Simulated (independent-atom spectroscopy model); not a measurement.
**Angle-resolved photoemission from 1 nm BN on GaN**

Model calculation of the angle-resolved photoelectron peak ratio of a uniform film on a substrate, with effective attenuation lengths from TPP-2M inelastic mean free paths (nominal band gaps) corrected for elastic scattering by the single-scattering albedo, Dirac-Hartree-Slater cross sections, magic-angle geometry in the dipole approximation. Angles are from the surface normal. Film BN (2 g/cm³) on GaN (6.15 g/cm³), photon energy 9251.7 eV, peaks B 1s (film) and Ga 2s (substrate).

Attenuation lengths: 17.6 nm for the film peak in the film, 15.7 nm for the substrate peak in the film and 9.61 nm in the substrate.

The ratio is R = R∞·[1 − exp(−d/(L_f cos θ))]/exp(−d/(L_s cos θ)), with L_f and L_s the first two lengths and R∞ = 0.02036 the ratio of the bulk signals, which holds the third.

```
emission angle (°)  film/substrate ratio
                 0               0.00120
                10               0.00122
                20               0.00128
                30               0.00140
                40               0.00159
                45               0.00172
                50               0.00191
                55               0.00215
```
